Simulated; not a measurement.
HfSiSe: reading a single point

```xyz
6
Lattice="3.5005 0.0000 0.0000 0.0000 3.5005 0.0000 0.0000 0.0000 9.2807" Properties=species:S:1:pos:R:3 pbc="T T T"
Hf    0.0000    1.7503    2.0139
Hf    1.7503    0.0000    7.2668
Si    0.0000    0.0000    0.0000
Si    1.7503    1.7503    0.0000
Se    0.0000    1.7503    5.9861
Se    1.7503    0.0000    3.2946
```

Level: r2SCAN, no spin polarisation; 500 eV; 10×10×4 Γ-centred mesh; fermi-dirac occupations (width 0.1 eV); the program, fixed geometry.

(1) What does the stress say?

(2) Give the Bader charges.

(3) Metal or insulator?

(4) What is the formation energy?

Origin: a known structure type with other elements, at an estimated volume, so it need not be a known compound. Caveats: atoms or cell far from equilibrium.

Results:

(1) The pressure is 4.5 GPa (compression positive), so with the atoms held at these fractions the cell would first expand; the forces are large, so a full relaxation may end otherwise. The principal stresses 2.6, 2.6, 8.4 GPa differ, so its shape would change too.

(2) Bader charges in e: Hf +1.73, Si -0.68, Se -1.05. In the mean Hf gives up most and Se takes most.

(3) It is a metal, with about 0.6 states/eV a cell as the mean within 0.25 eV of the Fermi level, mostly Hf d (55 %), Si p (19 %) and Se p (16 %).

(4) -1.05 eV an atom against the elements' usual phases (free molecules for gases, crystals otherwise, with no correction for O₂ or N₂), so it is bound against them; other compounds may still compete. Relaxing would lower it.

Cost: the run behind this (6 atoms in its input) took 1.9 min (wall time) on one thread (processor not recorded). The program was a development build.
